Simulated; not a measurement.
The relaxed structure here is a generated cell of TiRu: the first start was made by placing the elements on the sites of a structure type, and the end was not matched to a known phase here, so it may be hypothetical. Known forms of TiRu include space group No. 221.

The end point of a relaxation of TiRu. Space group P6/mmm (No. 191), AFLOW prototype AB_hP6_191_f_ad (B35, as in CoSn). These are PBEsol (plane waves to 420 eV, PAW, scalar-relativistic) values and carry that method's errors.

```cif
data_Ru3Ti3
_chemical_formula_sum 'Ti3 Ru3'
_space_group_name_H-M_alt 'P 1'
_space_group_IT_number 1
_cell_length_a 5.37634
_cell_length_b 5.37634
_cell_length_c 3.99484
_cell_angle_alpha 90.000
_cell_angle_beta 90.000
_cell_angle_gamma 120.000
loop_
_space_group_symop_operation_xyz
  'x, y, z'
loop_
_atom_site_label
_atom_site_type_symbol
_atom_site_fract_x
_atom_site_fract_y
_atom_site_fract_z
_atom_site_occupancy
Ti1 Ti 0.50000 0.00000 0.00000 1
Ti2 Ti 0.50000 0.50000 0.00000 1
Ti3 Ti 0.00000 0.50000 0.00000 1
Ru1 Ru 0.00000 0.00000 0.00000 1
Ru2 Ru 0.33333 0.66667 0.50000 1
Ru3 Ru 0.66667 0.33333 0.50000 1
```

```json
{
  "volume_per_atom": "16.67 Å³",
  "band_gap": "zero (metallic)",
  "Density of states at the Fermi level": "about 0.88 states/eV/atom (0.05 eV Fermi–Dirac broadening, 10×10×12 k-mesh)",
  "shortest_distances": "Ru–Ti 2.53 Å; Ti–Ti 2.69 Å; Ru–Ru 3.10 Å",
  "k-mesh": "10×10×12"
}
```

Band energies at high-symmetry points (eV from the Fermi level; labels of this space group; no spin-orbit coupling), from −5 eV up to 1.4 eV:

```json
[
 {"point": "Γ", "energies": "-4.92 -3.51 -3.51 -3.47 -3.47 -2.88 -2.75 -2.75 -2.52 -2.03 -2.03 -1.98 -1.98 -1.03 -1.00 -1.00 -0.49 0.17 0.17"},
 {"point": "M", "energies": "-4.92 -4.25 -3.81 -3.44 -3.30 -3.11 -3.04 -2.92 -2.78 -2.55 -2.46 -2.14 -1.72 -1.43 -1.21 -1.10 -0.72 -0.27 -0.06 0.21 0.84 1.40"},
 {"point": "K", "energies": "-4.39 -4.39 -3.75 -3.54 -3.54 -2.90 -2.90 -2.88 -2.67 -2.58 -2.05 -2.05 -1.71 -1.71 -1.64 -1.20 -1.20 -1.17 0.66 0.98 0.98 1.12 1.12 1.41"},
 {"point": "A", "energies": "-4.46 -4.21 -4.21 -4.09 -3.67 -3.49 -3.49 -2.76 -2.39 -2.39 -1.76 -1.76 -1.75 -1.75 -1.51 -0.39 -0.39 -0.06 0.51 0.51 1.27 1.28 1.28"},
 {"point": "L", "energies": "-3.72 -3.57 -3.44 -3.37 -3.24 -3.19 -3.05 -2.76 -2.68 -2.60 -1.73 -1.72 -1.60 -1.36 -1.00 -0.85 -0.72 -0.52 -0.14 0.32 0.39 0.45 0.65 1.08 1.28"},
 {"point": "H", "energies": "-3.81 -3.40 -3.23 -3.23 -3.13 -3.13 -2.67 -2.67 -2.34 -2.19 -2.19 -2.19 -2.19 -1.81 -0.92 -0.92 -0.75 -0.18 -0.03 -0.03 0.51 0.51 0.55 0.98"}
]
```

No spin polarisation in the result.

The run could not lose the symmetry of its start: the end is stationary, and may be a saddle point rather than a minimum.

All atoms sit on sites fixed by symmetry, so only the cell could relax.
